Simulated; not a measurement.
**S started on a N site next to a Si vacancy in β-Si3N4, 41 atoms, charge −2**

Theory: DFT, PBEsol, PAW, plane waves.

Command:

```sh
dft run in.yaml --threads 2 --pin off --max-ram 30400MiB --runs-dir r --events-out ev --progress --plain --backend cuda --devices 0, --max-vram 18GiB
```

The input less its lattice and atoms (starting moments on atoms near the defect: 1 μB in all):

```yaml
crystal:
  symmetry: { detect: false }
kpoints:
  mp_grid: { grid: [1, 1, 1], shift: [0.25, 0.25, 0.25] }
hamiltonian:
  xc: pbesol
total_charge: -2
magnetization:
  spin_polarized: true
scf:
  occupations: { method: fermi_dirac, width: 0.01 }
relax:
  f_tol: 0.03
  max_steps: 80
  escape_saddle: false
  adjacent_minimum: "off"
output:
  forces: true
  eigenvalues: true
  populations: true
  charged_corrections: { epsilon: 8 }
```

Start:

```
Si N S
1.0
     7.62472    0.00000    0.00000
    -3.81236    6.60320    0.00000
     0.00000    0.00000    8.73130
Si N S
17 23 1
Direct
  0.17338 0.76866 0.08296
  0.17278 0.76076 0.41873
  0.17780 0.76813 0.75203
  0.23479 0.40501 0.07910
  0.23000 0.40412 0.41882
  0.22895 0.40638 0.75070
  0.59375 0.82649 0.08275
  0.59824 0.82820 0.75071
  0.83022 0.23335 0.24765
  0.82982 0.23384 0.58327
  0.82820 0.23294 0.91822
  0.77086 0.59403 0.25004
  0.76128 0.58876 0.58325
  0.76834 0.59493 0.91665
  0.40685 0.17469 0.24958
  0.40763 0.17625 0.58759
  0.40719 0.17495 0.91450
  0.33391 0.66743 0.08240
  0.33237 0.66215 0.41571
  0.33313 0.65990 0.74804
  0.66387 0.33635 0.24893
  0.66631 0.33216 0.58555
  0.66417 0.33751 0.91754
  0.32732 0.02979 0.08282
  0.33449 0.03223 0.41976
  0.32643 0.02618 0.74775
  0.97197 0.30306 0.08118
  0.97289 0.30484 0.41861
  0.97275 0.30135 0.74750
  0.69737 0.67066 0.08100
  0.69714 0.66573 0.75084
  0.66439 0.96695 0.25144
  0.67218 0.96971 0.58235
  0.67059 0.97025 0.91452
  0.02851 0.70031 0.25119
  0.03432 0.70098 0.58056
  0.02986 0.69754 0.91678
  0.29856 0.32692 0.25201
  0.30150 0.33283 0.58362
  0.29849 0.32905 0.91407
  0.70055 0.67180 0.41420
```

Steps:

```csv
step,energy less the first (eV),largest force component (eV/Å)
start,0.000,12.490
1,-3.859,3.954
2,-5.274,0.855
3,-5.411,0.406
4,-5.449,0.399
5,-5.476,0.086
6,-5.477,0.035
7,-5.477,0.008
```

A structure on the way, about -5.45 eV from the start:

```
Si N S
1.0
     7.62472    0.00000    0.00000
    -3.81236    6.60320    0.00000
     0.00000    0.00000    8.73130
Si N S
17 23 1
Direct
  0.17878 0.76575 0.08259
  0.17354 0.76598 0.41681
  0.17858 0.76583 0.75074
  0.23528 0.40632 0.08389
  0.22613 0.39861 0.41635
  0.23486 0.40629 0.74912
  0.59696 0.82840 0.08522
  0.59699 0.82827 0.74768
  0.82208 0.22301 0.24783
  0.82173 0.22229 0.58494
  0.82891 0.22810 0.91660
  0.77373 0.59389 0.24223
  0.77343 0.59355 0.59086
  0.77029 0.59188 0.91650
  0.41089 0.17108 0.25001
  0.41068 0.17140 0.58298
  0.40968 0.17351 0.91651
  0.33599 0.66442 0.07971
  0.29667 0.64134 0.41526
  0.33573 0.66456 0.75264
  0.67015 0.33623 0.24984
  0.67013 0.33584 0.58330
  0.67018 0.33137 0.91660
  0.33092 0.02893 0.08159
  0.32749 0.02933 0.41657
  0.33093 0.02902 0.75137
  0.97641 0.30764 0.08206
  0.96320 0.28453 0.41643
  0.97594 0.30687 0.75100
  0.69972 0.66690 0.07850
  0.69922 0.66637 0.75452
  0.66098 0.97968 0.23307
  0.66223 0.97854 0.59920
  0.67211 0.96653 0.91651
  0.03286 0.70596 0.24640
  0.03241 0.70566 0.58703
  0.03250 0.70069 0.91658
  0.29904 0.32289 0.24900
  0.29939 0.32353 0.58388
  0.30269 0.32805 0.91639
  0.69374 0.72818 0.41662
```

End:

```
Si N S
1.0
     7.62472    0.00000    0.00000
    -3.81236    6.60320    0.00000
     0.00000    0.00000    8.73130
Si N S
17 23 1
Direct
  0.17811 0.76523 0.08264
  0.17671 0.76621 0.41645
  0.17806 0.76519 0.75030
  0.23558 0.40573 0.08407
  0.22764 0.39520 0.41644
  0.23535 0.40553 0.74898
  0.59621 0.82909 0.08514
  0.59610 0.82884 0.74774
  0.82234 0.22405 0.24779
  0.82209 0.22363 0.58526
  0.82914 0.22826 0.91657
  0.77312 0.59577 0.24300
  0.77317 0.59567 0.58983
  0.76985 0.59231 0.91641
  0.41340 0.17031 0.24947
  0.41338 0.17043 0.58345
  0.40962 0.17304 0.91648
  0.33541 0.66389 0.08024
  0.29726 0.63750 0.41596
  0.33516 0.66376 0.75245
  0.67175 0.33848 0.25023
  0.67178 0.33831 0.58292
  0.67027 0.33175 0.91662
  0.33096 0.02839 0.08123
  0.33063 0.02906 0.41649
  0.33125 0.02840 0.75170
  0.97689 0.30762 0.08230
  0.96339 0.28165 0.41659
  0.97664 0.30726 0.75083
  0.69918 0.66751 0.07884
  0.69914 0.66751 0.75408
  0.65638 0.98212 0.23156
  0.65650 0.98149 0.60108
  0.67334 0.96694 0.91656
  0.03306 0.70729 0.24702
  0.03304 0.70729 0.58591
  0.03193 0.70029 0.91641
  0.29985 0.32097 0.24863
  0.29985 0.32109 0.58431
  0.30311 0.32788 0.91644
  0.68651 0.72623 0.41650
```

The run converged.

Time: 52 s of wall time on one NVIDIA H100 with 2 processor threads, on a host shared with other runs; peak host memory 1.3 GiB.

Task: How much energy did the relaxation gain, and which atom moved most?

Result: 5.48 eV in 7 steps, from a start with small random displacements; atom 41 (S) moved 0.48 Å, the median atom 0.05 Å (drift of the whole cell removed).

The moment started at 1 μB and ended at 1.0 μB; no other spin state is shown. The one k point has no symmetry partners, which can distort the end along one axis.
